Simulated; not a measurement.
**Computed properties of GaN**

GaN:
```cif
data_Ga4N4
_chemical_formula_sum 'Ga4 N4'
_space_group_name_H-M_alt 'Fm-3m'
_space_group_IT_number 225
_space_group_name_Hall '-F 4 2 3'
_cell_length_a 4.21989
_cell_length_b 4.21989
_cell_length_c 4.21989
_cell_angle_alpha 90.000
_cell_angle_beta 90.000
_cell_angle_gamma 90.000
loop_
_atom_site_label
_atom_site_type_symbol
_atom_site_symmetry_multiplicity
_atom_site_Wyckoff_symbol
_atom_site_fract_x
_atom_site_fract_y
_atom_site_fract_z
_atom_site_occupancy
Ga1 Ga 4 a 0.00000 0.00000 0.00000 1
N1 N 4 b 0.50000 0.50000 0.50000 1
```
(The calculation used a cell of 2 atoms; values per cell refer to that cell.)

Space group Fm-3m (No. 225), rock salt; conventional cell a = b = c = 4.220 Å, α = β = γ = 90.00°.

Method: plane-wave PAW PBEsol. Geometry: relaxed at this level of theory. Other levels are named where they apply.

Cell and energy:

| Property | Value |
|---|---|
| Volume per atom | 9.39 Å³ |
| Density | 7.40 g/cm³ |
| Formation energy from the elements (no fitted shifts) | -0.15 eV/atom |

Electronic structure:

| Item | Value |
|---|---|
| Band gap | 0.54 eV (indirect) |
| Valence-band maximum | on the K–Γ line, 53 % of the way from K |
| Conduction-band minimum | at X (3 equivalent valleys) |
| Smallest direct gap on the standard path | 2.80 eV |
| Electron effective mass | 0.18, 0.18, 0.47 mₑ (principal values) |
| Electron effective mass with spin–orbit coupling | 0.18, 0.18, 0.47 mₑ (principal values) |
| Hole effective mass | 0.28, 1.1, 4.3 mₑ (principal values) |
| Hole effective mass with spin–orbit coupling | 0.28, 1.1, 4.3 mₑ (principal values) |
| HSE06 gap on the PBEsol cell | 1.88 eV |
| Gap with spin–orbit coupling | 0.54 eV |

Mechanics:

| Property | Value |
|---|---|
| Bulk modulus (Birch–Murnaghan fit) | 232 GPa |
| Pressure derivative B′ | 4.6 |
| Elastic constants (relaxed ions, GPa) | C11 = 360, C12 = 169, C44 = 216 |
| Mechanical stability | stable (all eigenvalues of C positive) |
| Hill bulk and shear moduli | 233 and 156 GPa |
| Young's modulus | 382 GPa |
| Poisson's ratio | 0.23 |
| Debye temperature from the elastic constants | 717 K |

Dielectric response:

| Item | Value |
|---|---|
| Electronic dielectric constant ε∞ (DFPT) | 8.21 |
| Static dielectric constant ε0 (ions relaxed, cell fixed) | 54.9 |
| Born charges (a third of the trace) | Ga +3.57, N -3.57 e |

Phonons:

| Item | Value |
|---|---|
| Highest zone-centre frequency (without LO–TO term) | 248 cm^-1 |
| Zone-centre stability | no imaginary mode at Γ |
| Dynamical stability on the path | stable (no imaginary branch) |
| Zero-point energy | 59.3 meV/atom |
| Vibrational entropy at 300 K | 20.3 J/(K·mol of atoms) |

This is a known high-pressure phase of the composition, computed here at zero pressure and temperature. The cell was relaxed with PBEsol under the symmetry of its start. The references are the lowest solids computed at this level, not always the standard phases (solids in place of the gases). Scalar-relativistic: spin–orbit coupling is off unless named, which matters more the heavier the elements.

Potentials: the earlier of the program's two PAW sets. The files were generated under PBE; for other functionals the program regenerates the frozen cores, and for LDA and PBEsol the local potential too.
